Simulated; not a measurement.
A run. Input:

Input:
```yaml
crystal:
  lattice:
    - [2.936631937, 0.0, 0.0]
    - [-1.4683159685, 2.543197859, 0.0]
    - [0.0, 0.0, 30.0]
  periodic: [true, true, false]
  atoms:
    - { symbol: F, position: [0.6666666667, 0.3333333333, 0.4688647294] }
    - { symbol: Mg, position: [0.0, 0.0, 0.5] }
    - { symbol: F, position: [0.3333333333, 0.6666666667, 0.5311352706] }
kpoints:
  mp_grid: { grid: [12, 12, 1] }
hamiltonian:
  xc: r2scan
  dispersion: d4
  pseudopotentials: { kind: paw }
scf:
  occupations: { method: gaussian, width: 0.005 }
relax:
  f_tol: 0.005
  max_steps: 150
output:
  eigenvalues: true
  stress: true
  write_potential: true
  volumetric_format: []
```

Output (shortened):

```
WARN output.stress: scf.convergence.dr2_threshold = 2.5e-8 eV (the default of a walk held to its f_tol) is looser than the 3e-10 eV advised for a printed …
Relaxation: its limit of steps is 150 (relax.max_steps)
Pseudopotentials: kind: paw
Pseudopotential: F, paw, valence charge 7
Pseudopotential: Mg, paw, valence charge 10
Functional definition: r2SCAN
Crystal: 3 atoms, lattice volume = 224.053 Å³
Basis set: ecut = 500 eV, 5761 PW (Γ), exchange–correlation on 96×96×900 points (64 copies of the dense FFT grid, shifted against one another)
Bands: 16, of which v1, the nominal top of the filled ones, is band 12 counted from 1 (11 counted from 0)
Symmetry: 12 space group operations
Space group: P-3m1 (ITA 164), of the structure as read, at distance tolerance 6.1e-5 Å
k-points: 19 of 144
PAW frozen core: F, regenerated for the run's functional
PAW frozen core: Mg, regenerated for the run's functional
Initial wavefunctions: pseudopotential atomic-orbital guess
Eigensolver: davidson
Functional: x = r2scan, c = r2scan; τ floored in thin density (d = 2e-4 eV/Å³)
all-band conjugate gradients solve this SCF's bands
SCF 1 converged in 6 iterations: F = -3551.152173 eV  dr2 = 5.64e-9
relax step   1: F+E_penalty+E_count = -3551.15217307 eV  Δ(F+E_penalty+E_count) = +0.000e0 eV  max|allowed force component| = 6.000e-1 eV/Å  Δτ_max = 0.0000 Å  (6 SCF iters, dr2 threshold 6.25e-7 eV, accepted)
density extrapolation: transplant  |δρ|_rms = 2.263e-2 e/Å³  SAD shift = 2.562e-2 e/Å³
Crystal: 3 atoms, lattice volume = 224.053 Å³
Initial density: handed on by an earlier stage of this run
Initial wavefunctions: those handed on with the density
SCF 2 converged in 4 iterations: F = -3551.171501 eV  dr2 = 2.57e-6
relax step   2: F+E_penalty+E_count = -3551.17150144 eV  Δ(F+E_penalty+E_count) = -1.933e-2 eV  max|allowed force component| = 3.127e-1 eV/Å  Δτ_max = 0.0212 Å  (4 SCF iters, dr2 threshold 2.25e-5 eV, accepted)
density extrapolation: transplant  |δρ|_rms = 2.250e-2 e/Å³  SAD shift = 2.870e-2 e/Å³
Crystal: 3 atoms, lattice volume = 224.053 Å³
SCF 3 converged in 4 iterations: F = -3551.179068 eV  dr2 = 3.29e-6
relax step   3: F+E_penalty+E_count = -3551.17906836 eV  Δ(F+E_penalty+E_count) = -7.567e-3 eV  max|allowed force component| = 4.211e-3 eV/Å  Δτ_max = 0.0237 Å  (4 SCF iters, dr2 threshold 6.11e-6 eV, accepted)
Crystal: 3 atoms, lattice volume = 224.053 Å³
SCF 4 converged in 4 iterations: F = -3551.179069 eV  dr2 = 8.93e-9
relax step   4: F+E_penalty+E_count = -3551.17906907 eV  Δ(F+E_penalty+E_count) = -7.166e-7 eV  max|allowed force component| = 6.433e-3 eV/Å  Δτ_max = 0.0000 Å  (4 SCF iters, accepted)
density extrapolation: transplant  |δρ|_rms = 2.238e-2 e/Å³  SAD shift = 6.177e-4 e/Å³
Crystal: 3 atoms, lattice volume = 224.053 Å³
SCF 5 converged in 3 iterations: F = -3551.179072 eV  dr2 = 1.14e-8
relax step   5: F+E_penalty+E_count = -3551.17907232 eV  Δ(F+E_penalty+E_count) = -3.249e-6 eV  max|allowed force component| = 1.220e-4 eV/Å  Δτ_max = 0.0005 Å  (3 SCF iters, accepted)
Crystal: 3 atoms, lattice volume = 224.053 Å³
Mixer restart at iter 3: flushing history
SCF 6 converged in 4 iterations: F = -3551.179072 eV  dr2 = 3.97e-11
WARN: The output density's exchange-correlation potential varies sharply where the density is thin …
SCF converged after 4 iterations
Stability not checked: this state was not tested for a lower state beside it, because too few of the mixer's solves of this state at the end of the SCF gave a …
an eigenvalue changed by more than its tolerance at an iteration that met the thresholds in force, so the SCF went on 2 times, its first undamped step at …
Free energy (F): -3551.179072 eV
Harris-Foulkes:  -3551.179072 eV  (|F-HF|=1.32e-11)
Internal energy: -3551.179072 eV  (E = F + TS)
E sigma→0 (E₀):  -3551.179072 eV
Fermi energy:    -6.066528 eV
--- Per-component energies (eV) ---
  E_band       = -727.657837
  E_kinetic    = 497.917191
  E_local      = -48040.109412  (includes V_loc(G=0)·N_el)
  E_nonlocal   = 240.970404
  E_hartree    = 23505.401336
  E_xc         = -188.111348
  E_vxc        = -275.837995  (∫ρ·V_xc dr)
  E_paw        = -702.433043  (= ΣΔE_a)
  E_vpaw       = -181.705244  (= ΣTr[D̂ρ^β])
  E_aug_tail   = 0.001999  (compensation charges beyond the density's cutoff)
  E_vtau       = 20.302663  (kinetic-family band-sum trace: ∫τ·v_τ [+ j·A + Jᵃ·Aᵃ] dr)
  E_ewald      = 21135.335003
  E_disp       = -0.062212  (pairwise vdW)
  E_core_change = -0.088991  (= ΣΔE_core)
  E_smearing   =  0.000000  (= −TS)
  E_closure    =  0.000000  (closes the sum)
  Σ components = -3551.179072   (vs F -3551.179072, Δ=0.00e0)
--- Forces (eV/Å), atoms counted from 1 ---
  atom   1  F      0.00000000     0.00000000     0.00006660
  atom   2  Mg     0.00000000     0.00000000     0.00000000
  atom   3  F      0.00000000     0.00000000    -0.00006660
  max |Σ_I F_I| component: 0.0 eV/Å
--- 2D stress c σ (N/m, compression-positive) ---
        4.167787       0.000000       0.000000
        0.000000       4.167787       0.000000
        0.000000       0.000000       0.000000
  P = ½ c Tr σ = 4.1678 N/m
  The stress holds the Pulay correction. Without it, at fixed plane waves: P = 4.0952 N/m
  The stress includes an estimate of the error left by incomplete SCF convergence (largest component -0.0001 N/m …
--- Band table (eV; the first three rows and the last of 19) ---
  k-point 0: bands = ["-83.4318", "-48.5584", "-48.5233", "-48.5233", "-32.1993", "-31.3167", "-12.9428", "-11.5764", "-11.5764", "-10.9606", "-10.9460", "-10.9460", "-1.4188 (-1.4188°)", "-0.1796 (-0.1839°)", "0.2313", "0.4245"]
  k-point 1: bands = ["-83.4313", "-48.5569", "-48.5299", "-48.5245", "-32.1606", "-31.3140", "-12.9168", "-11.7874", "-11.6012", "-11.0901", "-10.9692", "-10.8593", "-1.1655 (-1.1655°)", "-0.0195 (-0.0238°)", "0.3967", "0.5871"]
  k-point 2: bands = ["-83.4300", "-48.5531", "-48.5473", "-48.5279", "-32.0526", "-31.3080", "-12.8719", "-12.2087", "-11.6679", "-11.4137", "-11.0322", "-10.7449", "-0.4759 (-0.4758°)", "0.4556 (0.4516°)", "0.8915", "1.0716"]
  k-point 18: bands = ["-83.4236", "-48.5882", "-48.5882", "-48.5323", "-31.3978", "-31.3978", "-13.0758", "-12.9808", "-12.9808", "-11.8832", "-11.0659", "-11.0659", "5.4377", "5.4377", "5.6777", "6.2366"]
  ° read free of the cell's end (the report's vacuum.weakly_bound_levels)
  band table: 16 of 16 bands, residual norms ≤ 1.0e-3 eV
--- Relaxed structure (5 steps of the walk, 5 accepted, 0 SCFs on fresh bases) ---
  F+E_penalty+E_count = -3551.17907232 eV   max|allowed force component| = 1.220e-4 eV/Å
  cell:  # Å, volume = 224.0531 Å³
    - [2.9366319369961302, 0.0, 0.0]
    - [-1.4683159684980651, 2.5431978590033517, 0.0]
    - [0.0, 0.0, 30.0]
  atoms:
    - { symbol: F, position: [0.6666666666666665, 0.3333333333333333, 0.4673517510013435] }
    - { symbol: Mg, position: [0.0, 0.0, 0.5] }
    - { symbol: F, position: [0.3333333333333333, 0.6666666666666666, 0.5326482489986565] }
```

Cost: around 100 core-seconds (rough) on shared cores.

This run is a variant of the relaxed cell: strain -4 % along x, -4 % along y, atoms relaxed.

The layer was typed in or built on a layer type; whether it exists free-standing was not checked. The strained cell keeps its size and symmetry.

Potentials: the later of the program's two PAW sets.

The program is a plane-wave DFT code.
